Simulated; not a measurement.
Simulated. Plane-wave DFT: an element X is put into a periodic supercell of the crystal below and the atoms relax. X is one of the candidates, and is told by the neutral defect's formation energy over the elements (uncorrected), its moments where the run had spin, and its relaxed neighbours, eight at most.

```
cell
1.0
     3.6254   -5.3097    0.0000
     3.6254    5.3097    0.0000
     0.0000    0.0000    4.8237
Lu Cd
2 6
Direct
  0.6273 0.3727 0.2500
  0.3727 0.6273 0.7500
  0.1169 0.3118 0.2500
  0.8831 0.6882 0.7500
  0.3118 0.1169 0.7500
  0.6882 0.8831 0.2500
  0.1794 0.8206 0.2500
  0.8206 0.1794 0.7500
```

- host atoms in supercell: 32
- functional: PBE
- wave cutoff: 420 eV
- k mesh: 3, 3, 2
- k shift: 0, 0, 0.5 mesh steps
- gaussian smearing: 0.05 eV
- start displacement: 0.05 angstrom
- electrons started on: no chosen atoms
- candidate elements: F, Al, S, Ca, Ti, Hf
- found formation energy: 1.154 eV
- found largest move from host sites: 0.097 angstrom

```tsv
supercell vector	supercell times a (host cell vectors)	supercell times b (host cell vectors)	supercell times c (host cell vectors)
A	1	1	-1
B	-1	-1	-1
C	-1	1	0
```

| change element | change kind | change place a (host cell vectors) | change place b (host cell vectors) | change place c (host cell vectors) |
| --- | --- | --- | --- | --- |
| X | on Cd | -0.8831 | 0.3118 | -0.75 |

```
found neighbour element  found neighbour distance (angstrom)
                     Cd                                3.021
                     Cd                                3.022
                     Cd                                 3.08
                     Cd                                3.085
                     Cd                                3.149
                     Cd                                3.149
                     Lu                                3.179
                     Lu                                3.251
```

Question: Which element is X?

Answer: Hf.

Caveats: one random start near the defect, so other minima are possible; the supercell is small.

Wall time of the runs: PBE single point (32 atoms), 4.8 s; PBE cell relaxation (8 atoms), 18 s; PBE relaxation (32 atoms), 2.7 min. They ran on 8 threads of AMD EPYC 9R45 (Zen 5). Launch command: `dft run input.yaml --threads 8 --pin off --max-ram 14336MiB --backend cpu --events-out ev --progress --plain --runs-dir out`. The times give a sense of scale, and aren't a controlled comparison. The machines were shared with other jobs. The program was a development build.
